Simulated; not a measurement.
Si (diamond, Fd-3m) at seven volumes, LDA in a plane-wave PAW code, scaled uniformly. One row is withheld.

```tsv
V (Å³/atom)	P (GPa)	gap on the k-mesh (eV)
17.927	11.14	0.27
18.518	?	?
19.109	3.16	0.40
19.700	0.01	0.45
20.291	-2.67	0.51
20.882	-4.96	0.55
21.473	-6.91	0.60
```

### Question
Fit the shown pressures and predict the withheld one.

### Answer
P = (3/2)B₀(x^(7/2) − x^(5/2))[1 + (3/4)(B′ − 4)(x − 1)] with x = (V₀/V)^(2/3). Least squares on the six rows gives V₀ = 19.703 Å³/atom, B₀ = 96.5 GPa, B′ = 4.25. At V = 18.518, x = 1.0422 and P = 6.83 GPa. The run itself gave 6.84 GPa.

### Question
Do the same for the gap.

### Answer
A parabola in y = ln(V/V₀) gives E_g = 0.45 + (1.8)y + (-1)y² eV; at y = -0.0620 that is 0.34 eV. The run gave 0.33 eV.

The LDA relaxation kept the symmetry of its start; phonons on a q-mesh show no instability.

Potentials: the earlier of the program's two PAW sets. The files were generated under PBE; for other functionals the program regenerates the frozen cores, and for LDA and PBEsol the local potential too.
